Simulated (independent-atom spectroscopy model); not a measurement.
## Angle-resolved photoemission from 0.88 nm VO₂ on SiO₂

Calculated: angle-resolved photoelectron peak ratio of a uniform film on a substrate, with effective attenuation lengths from TPP-2M inelastic mean free paths (nominal band gaps) corrected for elastic scattering by the single-scattering albedo, Dirac-Hartree-Slater cross sections, magic-angle geometry in the dipole approximation. Angles are from the surface normal. Film VO₂ (4.18 g/cm³) on SiO₂ (2.2 g/cm³), photon energy 9251.7 eV, peaks V 1s (film) and Si 1s (substrate).

Attenuation lengths: 5.70 nm for the film peak in the film, 10.3 nm for the substrate peak in the film and 15.2 nm in the substrate.

The ratio is R = R∞·[1 − exp(−d/(L_f cos θ))]/exp(−d/(L_s cos θ)), with L_f and L_s the first two lengths and R∞ = 3.243 the ratio of the bulk signals, which holds the third.

```
emission angle (°)  film/substrate ratio
                 0                 0.505
                10                 0.513
                20                 0.538
                30                 0.584
                40                 0.662
                45                 0.718
                50                 0.791
                55                 0.888
```
